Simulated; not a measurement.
# RaTe (NiAs-type structure)

Level of theory: DFT, LDA, scalar-relativistic, no spin polarisation; plane waves to 600 eV with PAW datasets, Γ-centred 6×6×4 mesh, 0.05 eV Gaussian smearing; PAW files: the program's generated set soft_2.

```
CELL_PARAMETERS angstrom
4.89102 0.00000 0.00000
-2.44551 4.23575 0.00000
0.00000 0.00000 8.59397
ATOMIC_POSITIONS crystal
Ra 0.00000 0.00000 0.00000
Ra 0.00000 0.00000 0.50000
Te 0.33333 0.66667 0.25000
Te 0.66667 0.33333 0.75000
```

This is a trial structure: the heavier alkaline earths' oxides and chalcogenides take the rock-salt structure.

The run above is the reference. The same cell was run again with other input settings; several of them aren't fit for production, so the rows show the settings' effect and aren't properties of the material.

```tsv
keys changed	outcome	ΔE (meV/atom)	P (GPa)	gap on the mesh (eV)	cell moment (μB)	largest force component (eV/Å)	SCF iterations	rough core-seconds	new warnings
none (reference)	converged	0.0	0.0	1.75	–	0.000	–	–	–
basis.ecutrho_ratio: 5 → 8	converged	0.0	0.0	1.75	–	0.000	8	30	–
```

ΔE is the energy with the smearing extrapolated to zero. It is left out where the change alters the Hamiltonian or the spin treatment. The varied runs start from atomic densities (corrected by the program's trained start where that serves), with the default search for lower states unless a row changes it.

(1) What happens with these changes: kpoints.mp_grid.grid: [6, 6, 4] → [9, 9, 6]?

Answer:

(1) outcome converged, ΔE (meV/atom) -0.2, P (GPa) 0.0, gap on the mesh (eV) 1.78, largest force component (eV/Å) 0.000, SCF iterations 8, rough core-seconds 70.

2 further runs (cut off, refused for memory, with changed atoms or starts, or in doubt) are left out.

Of the reference: Kohn–Sham gaps of semilocal functionals lie under measured ones, often by a third or more. Spin–orbit coupling, which matters for such heavy elements, is left out.

Hardware used for the timed run behind this: 4 threads of Arm Neoverse N1. The host was shared with other jobs. The program was a development build.
